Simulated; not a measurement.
## TaGe$_{2}$N$_{4}$ as a free-standing sheet: computed properties

TaGe2N4:
```yaml
crystal:
  lattice:
    - [3.07804, 0.00000, 0.00000]
    - [-1.53902, 2.66566, 0.00000]
    - [0.00000, 0.00000, 41.00000]
  atoms:
    - { symbol: N, position: [0.33333, 0.66667, 0.40990] }
    - { symbol: Ge, position: [0.66667, 0.33333, 0.42442] }
    - { symbol: N, position: [0.66667, 0.33333, 0.47030] }
    - { symbol: Ta, position: [0.00000, 0.00000, 0.50000] }
    - { symbol: N, position: [0.66667, 0.33333, 0.52970] }
    - { symbol: Ge, position: [0.66667, 0.33333, 0.57558] }
    - { symbol: N, position: [0.33333, 0.66667, 0.59010] }
```
The run is spin-polarised; directions of the spins, atom by atom: 0 0 0 ↓ 0 0 0.
Free-standing layer in the xy plane with vacuum along z and no interaction between images.

Method: DFT-PBE with PAW potentials. Lattice and atoms are relaxed at this level; other levels are named.

**Structure**

| Item | Result |
|---|---|
| In-plane lattice | a = 3.078 Å |
| Distance between the outermost nuclei | 7.39 Å |

**Electronic structure**

| Property | Value |
|---|---|
| Electronic character | metallic |
| Work function | 5.61 eV |

**Magnetism**

| Quantity | Value |
|---|---|
| Magnetic order | ferromagnetic |
| Net moment | 0.03 μB per atom |

Space group P-6m2 (MA2Z4 (prismatic core, outer Z over the empty site)-type). The layer was typed in or built on a layer type; whether it exists free-standing was not checked. The cell was relaxed with PBE under the symmetry of its start; whether a distortion lowers the energy is not shown. Spin order of the final state: ferromagnetic, the only order run, not a proven ground state. The cell computed holds one magnetic atom, so no antiferromagnetic order was within reach. The moment is weak and not converged with the k-mesh: 0.21 μB per cell on 24×24 points (the value tabulated, per atom), 0.28 μB on 18×18 at nearly the same geometry, both with 0.05 eV Gaussian smearing. Whether the non-magnetic state lies lower is not shown. No Hubbard U is applied. Spin–orbit coupling is left out wherever it is not named.

Potentials: the later of the program's two PAW sets.
